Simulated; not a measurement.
Fe3Ge:
```
CELL_PARAMETERS angstrom
      3.66246     0.00000     0.00000
      0.00000     3.66246     0.00000
      0.00000     0.00000     3.66246
ATOMIC_POSITIONS crystal
  Fe 0.00000 0.50000 0.50000
  Fe 0.50000 0.00000 0.50000
  Fe 0.50000 0.50000 0.00000
  Ge 0.00000 0.00000 0.00000
```
The run started spin-polarised and ended ferromagnetic.

Relaxed with r²SCAN. Special points in fractions of this cell's reciprocal vectors: Γ (0.000, 0.000, 0.000); X (0.000, 0.500, 0.000); M (0.500, 0.500, 0.000); R (0.500, 0.500, 0.500).

**Question.** List the band energies nearest the Fermi level at these points for DFT-r²SCAN with PAW potentials.

**Answer.** In eV from the Fermi level; about four levels below and three above (degenerate sets whole), none deeper than 8.9 eV; points with the same levels are listed once.

| k | below | above |
|---|---|---|
| Γ ↑ | -1.29 -1.29 -1.29 -1.13 -1.13 -1.13 | 2.94 6.36 6.36 |
| X ↑ | -2.64 -2.64 -2.63 -2.20 -1.13 | 2.83 2.83 3.97 |
| M ↑ | -2.30 -2.16 -0.48 -0.48 | 4.80 5.73 8.16 8.16 |
| R ↑ | -1.45 -1.45 -1.45 -0.73 -0.69 | 3.78 3.78 3.78 |
| Γ ↓ | -2.30 -2.30 -2.30 -1.52 -1.52 -1.52 | 1.01 1.01 1.01 |
| X ↓ | -1.57 -0.98 -0.98 -0.11 | 0.47 0.68 0.68 |
| M ↓ | -1.31 -1.31 -0.74 -0.74 | 0.41 0.94 1.03 1.03 |
| R ↓ | -1.16 -0.52 -0.52 -0.52 | 1.41 1.41 1.41 |

Space group Pm-3m (Cu3Au type). The first step of the workflow began from a Materials Project structure, measured or hypothetical; the Crystallography Open Database copy checked does not list it. COD files the formula under space group No. 194, so this cell is another polymorph or a model. Whether it is the stable phase at ambient conditions was not checked. The cell was relaxed with r²SCAN under the symmetry of its start; whether a distortion lowers the energy is not shown. Magnetic state: ferromagnetic, chosen from 4 collinear starts compared on coarse meshes (ties went to the first, and starts can fall back to one state), not a proven ground state. Other orbital occupations within this spin state were not tried. For itinerant 3d metals, meta-GGAs of the SCAN family and hybrids are commonly reported to give too large moments. Spin–orbit coupling is left out wherever it is not named.

Potentials: the later of the program's two PAW sets.
